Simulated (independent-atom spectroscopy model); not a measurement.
**Electron backscattering and penetration of Nb₃Ni₃C**

Material: Nb₃Ni₃C, density 8.373 g/cm³ (from a DFT-relaxed cell). Monte Carlo simulation with 6000 electron tracks, free-atom Dirac elastic cross sections and the Joy-Luo stopping power; no straggling, secondaries or channelling.

Input settings:

```yaml
task: "sem"
elements: ["Nb", "Ni", "C"]
counts: [3, 3, 1]
density: 8.373   # g/cm^3
beam_energy: [2, 10, 15]   # keV
tilt: 0   # deg
```

Beam tilt 0° from the normal.

```tsv
beam (keV)	backscatter coefficient	mean exit energy / beam energy	depth holding 99 % of tracks (nm)	median deposition depth (nm)	radius holding 90 % of exits (nm)
2	0.33	0.71	31	9.3	15
10	0.33	0.70	350	110	190
15	0.33	0.70	670	200	380
```

Run: 0.91 s of CPU time on 1 thread of Intel(R) Xeon(R) Processor @ 2.60GHz (shared host), peak memory 0.87 GiB.
